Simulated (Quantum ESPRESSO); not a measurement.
H$_{4}$NF (P6₃mc) under strain

```
FH4N
1.0
    4.40767     0.00000     0.00000
   -2.20383     3.81715     0.00000
    0.00000     0.00000     7.13632
H N F
8 2 2
Direct
  0.53689   0.07377   0.92347
  0.46311   0.53689   0.42347
  0.92623   0.46311   0.92347
  0.46311   0.92623   0.42347
  0.53689   0.46311   0.92347
  0.07377   0.53689   0.42347
  0.33333   0.66667   0.22747
  0.66667   0.33333   0.72747
  0.33333   0.66667   0.37465
  0.66667   0.33333   0.87465
  0.33333   0.66667   0.99765
  0.66667   0.33333   0.49765
```
The cell was made here from a computed Materials Project entry: atoms relaxed in the unchanged cell (PBE without dispersion, pw.x of a modified build of Quantum ESPRESSO, symmetry kept). The parent is H4NF in P6₃mc; whether this form has been observed was not checked. Stability against distortions was not tested.

The last row's change in full: strained by +2 % along the unique axis and by -1 % across it, atoms relaxed (PBE, pw.x of Quantum ESPRESSO); the other rows go along the same path.

Method: field gradients by a PBE PAW density (pw.x of Quantum ESPRESSO, JTH datasets) with the all-electron reconstruction of Petrilli and co-workers, 30 Ha, k-mesh 6×6×3 through Γ. Values are those of the named site's first atom. Cores are frozen. Against all-electron runs on small test molecules, this scheme's |Vzz| missed by −3 to +1 % on H, under 1 % on N, −6 to +4 % (−29 % in KF) on F. Static lattice: thermal averaging is not included.

Unchanged cell: Vzz N (a.u.) = -0.001, Vzz F (a.u.) = -0.007.

**Question.** How do these values move along the path (axial strain (%): -2, -1, +1, +2)?

**Answer.** 
```tsv
axial strain (%)	Vzz N (a.u.)	Vzz F (a.u.)
-2	-0.010	-0.028
-1	-0.006	-0.017
0	-0.001	-0.007
+1	0.003	0.006
+2	0.006	0.020
```

As single numbers, gradients under 0.02 a.u. lie near what cutoff and mesh leave (some 0.003 a.u. in our sweeps); these rows share cutoff and mesh counts, so their differences are steadier.
